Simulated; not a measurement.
Ca2Bi:
```cif
data_Bi4Ca8
_chemical_formula_sum 'Ca8 Bi4'
_space_group_name_H-M_alt 'I4/mmm'
_space_group_IT_number 139
_space_group_name_Hall '-I 4 2'
_cell_length_a 4.84085
_cell_length_b 4.84085
_cell_length_c 16.94502
_cell_angle_alpha 90.000
_cell_angle_beta 90.000
_cell_angle_gamma 90.000
loop_
_atom_site_label
_atom_site_type_symbol
_atom_site_symmetry_multiplicity
_atom_site_Wyckoff_symbol
_atom_site_fract_x
_atom_site_fract_y
_atom_site_fract_z
_atom_site_occupancy
Ca1 Ca 4 c 0.00000 0.50000 0.00000 1
Ca2 Ca 4 e 0.00000 0.00000 0.32606 1
Bi1 Bi 4 e 0.00000 0.00000 0.13632 1
```
(The calculation used a cell of 6 atoms; values per cell refer to that cell.)

Relaxed at zero pressure with the unnamed program at the r²SCAN level (PAW).

The volume is lowered by 6 % and shape and atoms relax at that volume. What pressure results, and how do the axes share the change?

2.4 GPa; a -2.3 %, b -2.3 %, c -1.5 %; the energy rises by 14 meV/atom.

The gap sampled on the k-mesh is 0.18 eV before. And after?

0.10 eV.

Give the new structure.


Space group I4/mmm (No. 139); a = b = 4.729 Å, c = 16.688 Å, α = β = γ = 90.00°

```csv
atom,site,symmetry,x,y,z
Ca,4c,mmm.,0.0000,0.5000,0.0000
Ca,4e,4mm,0.0000,0.0000,0.3261
Bi,4e,4mm,0.0000,0.0000,0.1371
```

The phase is kept; no other phase was compared at this pressure.

The workflow started from an entry of the Crystallography Open Database (COD). Whether it is the stable phase at ambient conditions was not checked. The r²SCAN relaxation kept the symmetry of its start; whether a distortion lowers the energy is not shown. Scalar-relativistic: spin–orbit coupling is off unless named, which matters more the heavier the elements.

Potentials: the later of the program's two PAW sets.
